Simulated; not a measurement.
Input file for the unnamed code:

Unnamed-code input:
```yaml
crystal:
  lattice:
    - [4.057339924, 0.0, 0.0]
    - [0.0, 4.057339924, 0.0]
    - [0.0, 0.0, 10.418647803]
  atoms:
    - { symbol: Cs, position: [0.0, 0.0, 0.5] }
    - { symbol: Zn, position: [0.5, 0.0, 0.8490452014] }
    - { symbol: Zn, position: [0.5, 0.0, 0.1509547986] }
    - { symbol: Zn, position: [0.0, 0.5, 0.8490452014] }
    - { symbol: Zn, position: [0.0, 0.5, 0.1509547986] }
    - { symbol: P, position: [0.5, 0.5, 0.7271420495] }
    - { symbol: P, position: [0.5, 0.5, 0.2728579505] }
    - { symbol: P, position: [0.0, 0.0, 0.0] }
kpoints:
  mp_grid: { grid: [7, 7, 3] }
  band_path:
    path:
      - [[0.0, 0.0, 0.0], [0.0, 0.5, 0.0], [0.5, 0.5, 0.0], [0.0, 0.0, 0.0], [0.0, 0.0, 0.5], [0.0, 0.5, 0.5], [0.5, 0.5, 0.5], [0.0, 0.0, 0.5]]  # Γ-X-M-Γ-Z-R-A-Z
      - [[0.0, 0.5, 0.0], [0.0, 0.5, 0.5]]  # X-R
      - [[0.5, 0.5, 0.0], [0.5, 0.5, 0.5]]  # M-A
      - [VBM, CBM]
    npoints: 12
hamiltonian:
  xc: r2scan
  pseudopotentials: { kind: paw }
scf:
  n_extra_bands: 16
  convergence: { dr2_threshold: 0.0000000001 }
  occupations: { method: fixed }
checkpoint: { write: static.run }
output:
  forces: true
  stress: true
  eigenvalues: true
  cutoff_correction: 700 eV
  dos:
    e_range: [-15.0, 12.0]
    de: 0.05
    nscf_kmesh: { grid: [10, 10, 4] }
    projected: { site_lists: { cell: [Cs, P, Zn] } }
```

Output (shortened):

```
Pseudopotentials: kind: paw
Pseudopotential: Cs, paw, valence charge 9
Pseudopotential: Zn, paw, valence charge 12
Pseudopotential: P, paw, valence charge 5
Functional definition: r2SCAN
Crystal: 8 atoms, lattice volume = 171.512 Å³
Basis set: ecut = 500 eV, 4397 PW (Γ), exchange–correlation on 120×120×320 points (64 copies of the dense FFT grid, shifted against one another)
Bands: 52, of which v1, the nominal top of the filled ones, is band 36 counted from 1 (35 counted from 0)
Symmetry: 16 space group operations
Space group: P4/mmm (ITA 123), of the structure as read, at distance tolerance 5.6e-5 Å
k-points: 20 of 147
PAW frozen core: Cs, regenerated for the run's functional
PAW frozen core: Zn, regenerated for the run's functional
PAW frozen core: P, regenerated for the run's functional
Initial wavefunctions: pseudopotential atomic-orbital guess
Eigensolver: davidson
Functional: x = r2scan, c = r2scan; τ floored in thin density (d = 2e-4 eV/Å³)
SCF iter   1: F=—  HF=-21269.450745 eV  |F-HF|=—  |Δ(HF+E_count)|=         —  Δρ=1.49e-2  dr2=2.02e-1  dr2_τ=2.14e-2  ethr=1.77e-3  ⟨swp⟩=5.8  Hψ=4168  notcnv=0  defer=257
all-band conjugate gradients solve this SCF's bands
preconditioner: auto → Resta (q_TF=auto, 2.361 Å⁻¹)
SCF iter   2: F=—  HF=-21269.455874 eV  |F-HF|=—  |Δ(HF+E_count)|=   5.13e-3  Δρ=2.17e-3  dr2=1.24e-2  dr2_τ=9.86e-4  ethr=2.81e-4  ⟨swp⟩=2.6  Hψ=1876  notcnv=0  defer=275
SCF iter   3: F=—  HF=-21269.447559 eV  |F-HF|=—  |Δ(HF+E_count)|=   8.31e-3  Δρ=3.03e-3  dr2=9.16e-3  dr2_τ=7.74e-5  ethr=1.73e-5  ⟨swp⟩=3.0  Hψ=1594  notcnv=0  defer=280
SCF iter   4: F=—  HF=-21269.446654 eV  |F-HF|=—  |Δ(HF+E_count)|=   9.05e-4  Δρ=6.55e-4  dr2=7.57e-4  dr2_τ=1.41e-5  ethr=1.27e-5  ⟨swp⟩=3.0  Hψ=1592  notcnv=0  defer=279
SCF iter   5: F=—  HF=-21269.446670 eV  |F-HF|=—  |Δ(HF+E_count)|=   1.55e-5  Δρ=1.63e-4  dr2=4.45e-5  dr2_τ=1.16e-6  ethr=1.05e-6  ⟨swp⟩=2.6  Hψ=1606  notcnv=0  defer=274
SCF iter   6: F=—  HF=-21269.446696 eV  |F-HF|=—  |Δ(HF+E_count)|=   2.66e-5  Δρ=5.37e-5  dr2=7.82e-6  dr2_τ=2.58e-7  ethr=6.18e-8  ⟨swp⟩=2.0  Hψ=1589  notcnv=0  defer=272
SCF iter   7: F=—  HF=-21269.446696 eV  |F-HF|=—  |Δ(HF+E_count)|=   4.06e-7  Δρ=1.51e-5  dr2=2.99e-7  dr2_τ=5.39e-9  ethr=1.09e-8  ⟨swp⟩=2.4  Hψ=1578  notcnv=0  defer=271
SCF iter   8: F=—  HF=-21269.446638 eV  |F-HF|=—  |Δ(HF+E_count)|=   5.78e-5  Δρ=2.83e-6  dr2=1.41e-8  dr2_τ=7.29e-10  ethr=4.16e-10  ⟨swp⟩=3.0  Hψ=1893  notcnv=0  defer=267
SCF iter  10: F=-21269.446638 eV  HF=-21269.446638 eV  |F-HF|=1.09e-11  |Δ(HF+E_count)|=  6.22e-10  Δρ=1.39e-7  dr2=4.59e-11  dr2_τ=1.22e-12  ethr=1.00e-12  ⟨swp⟩=17.1  Hψ=8700  notcnv=0
SCF 1 converged in 10 iterations: F = -21269.446638 eV  dr2 = 4.59e-11
NSCF: frozen V_eff on 40 k-points
NSCF: frozen V_eff on 40 k-points
NSCF: frozen V_eff on 40 k-points
NSCF: frozen V_eff on 15 k-points
NSCF: frozen V_eff on 5 k-points
NSCF: frozen V_eff on 5 k-points
NSCF: frozen V_eff on 5 k-points
NSCF: frozen V_eff on 5 k-points
NSCF: frozen V_eff on 5 k-points
NSCF: frozen V_eff on 124 k-points
NSCF: frozen V_eff on 63 k-points
SCF converged after 10 iterations
Free energy (F): -21269.446638 eV
Harris-Foulkes:  -21269.446638 eV  (|F-HF|=1.09e-11)
Internal energy: -21269.446638 eV  (E = F + TS)
E sigma→0 (E₀):  -21269.446638 eV
Estimated correction to a cutoff of 700 eV: -0.003745 eV
Fermi energy:    7.549284 eV
--- Per-component energies (eV) ---
  E_band       = 27.653130
  E_kinetic    = 875.421790
  E_local      = -10488.839165  (includes V_loc(G=0)·N_el)
  E_nonlocal   = 2595.617494
  E_hartree    = 4622.024852
  E_xc         = -835.776914
  E_vxc        = -550.329282  (∫ρ·V_xc dr)
  E_paw        = -14215.397982  (= ΣΔE_a)
  E_vpaw       = -1675.482037  (= ΣTr[D̂ρ^β])
  E_aug_tail   = -0.000150  (compensation charges beyond the density's cutoff)
  E_vtau       = 27.214498  (kinetic-family band-sum trace: ∫τ·v_τ [+ j·A + Jᵃ·Aᵃ] dr)
  E_ewald      = -3821.543440
  E_core_change = -0.953122  (= ΣΔE_core)
  E_smearing   =  0.000000  (= −TS)
  E_closure    =  0.000000  (closes the sum)
  Σ components = -21269.446638   (vs F -21269.446638, Δ=0.00e0)
  [band-id]    e_kinetic+e_local+e_nonlocal+2·e_hartree+e_vxc+e_vpaw+e_augmentation_tail+e_vtau = 27.652852   (vs E_band 27.653130, Δ=-2.78e-4)
--- Forces (eV/Å), atoms counted from 1 ---
  atom   1  Cs     0.00000000     0.00000000     0.00000000
  atom   2  Zn     0.00000000     0.00000000     0.00254734
  atom   3  Zn     0.00000000     0.00000000    -0.00254734
  atom   4  Zn     0.00000000     0.00000000     0.00254734
  atom   5  Zn     0.00000000     0.00000000    -0.00254734
  atom   6  P      0.00000000     0.00000000    -0.00223478
  atom   7  P      0.00000000     0.00000000     0.00223478
  atom   8  P      0.00000000     0.00000000     0.00000000
  max |Σ_I F_I| component: 2.73e-17 eV/Å
--- Stress (GPa, compression-positive) ---
        0.004636       0.000000       0.000000
        0.000000       0.004636       0.000000
        0.000000       0.000000       0.001506
  P = ⅓ Tr σ = 0.0036 GPa (0.036 kbar)
  The stress holds the Pulay correction. Without it, at fixed plane waves, as pw.x and ABINIT print it: P = -0.0234 GPa
  The stress includes an estimate of the error left by incomplete SCF convergence (largest component 0.0000 GPa).
--- Band table (eV; the first three rows and the last of 20) ---
  k-point 0: bands = ["-15.1950", "-5.1129", "-4.1742", "-3.3073", "-1.6181", "-1.2598", "-1.2598", "-0.6031", "-0.2755", "-0.2755", "-0.2712", "-0.2391", "-0.1544", "-0.0593", "-0.0593", "0.1680", "0.2060", "0.2060", "0.2280", "0.2403", "0.3255", "0.3255", "0.4283", "0.4498", "0.4987", "0.6896", "0.6921", "3.0552", "4.5716", "4.5716", "4.9690", "5.8481", "5.8481", "7.4744", "7.5493", "7.5493", "7.9365", "9.1060", "9.6061", "9.8010", "10.3391", "11.1793", "12.0065", "12.0089", "12.0089", "12.5768", "14.6070", "14.6517", "14.6517", "14.8325", "14.8325", "15.4003"]
  k-point 1: bands = ["-15.1950", "-5.1352", "-4.0750", "-3.4089", "-1.6040", "-1.2595", "-1.2595", "-0.6039", "-0.2807", "-0.2807", "-0.2712", "-0.2391", "-0.1367", "-0.0534", "-0.0534", "0.0447", "0.2056", "0.2056", "0.2282", "0.3255", "0.3255", "0.4029", "0.4283", "0.4498", "0.4987", "0.6896", "0.6921", "2.8902", "4.5506", "4.5506", "5.3385", "5.9051", "5.9051", "6.9545", "7.4925", "7.4925", "7.9535", "9.3764", "9.3964", "10.3600", "10.4695", "10.9121", "11.9098", "11.9588", "12.1400", "12.1400", "13.9082", "13.9082", "14.9255", "15.8775", "15.9324", "15.9324"]
  k-point 2: bands = ["-15.1782", "-4.9837", "-4.0609", "-3.3145", "-1.6060", "-1.4529", "-1.2389", "-0.5392", "-0.2916", "-0.2723", "-0.2157", "-0.2013", "-0.1243", "-0.0677", "-0.0371", "0.0802", "0.1783", "0.1903", "0.2157", "0.3094", "0.3310", "0.4073", "0.4206", "0.4780", "0.4790", "0.6142", "0.6267", "2.9359", "3.5354", "4.7676", "5.0649", "5.1828", "5.9999", "6.7358", "7.2961", "7.4775", "8.5407", "9.9258", "10.1076", "10.2713", "10.9958", "11.7236", "11.8018", "12.0655", "12.2344", "12.8008", "13.7025", "13.7226", "13.9908", "14.3124", "15.2644", "15.7726"]
  k-point 19: bands = ["-15.0272", "-3.6499", "-3.0352", "-2.9860", "-2.0482", "-2.0163", "-1.5027", "-0.4374", "-0.3782", "-0.2617", "-0.2133", "-0.1080", "0.0200", "0.0391", "0.0765", "0.1237", "0.1260", "0.1602", "0.2960", "0.3251", "0.3616", "0.3838", "0.4048", "0.4321", "0.4625", "0.5884", "0.6770", "2.2451", "2.4303", "2.7812", "3.4191", "4.2418", "4.3922", "4.7297", "5.1050", "5.5126", "9.1796", "9.5589", "9.6674", "10.7133", "11.4540", "11.8746", "12.1642", "12.8252", "14.5333", "15.0501", "15.6232", "15.9349", "16.0877", "16.6811", "16.9365", "17.0503"]
  band table: 52 of 52 bands, residual norms ≤ 1.0e-3 eV
```

Cost: about 5 core-minutes (a rough figure) on shared cores.

The workflow started from a Materials Project entry (that database holds measured and hypothetical structures alike); the Crystallography Open Database files this formula in space group No. 123, but the cells were not matched. Whether it is the stable phase at ambient conditions was not checked. The r²SCAN relaxation kept the symmetry of its start; whether a distortion lowers the energy is not shown. Spin–orbit coupling is left out wherever it is not named.

Potentials: the later of the program's two PAW sets.

The unnamed code is a plane-wave DFT program.
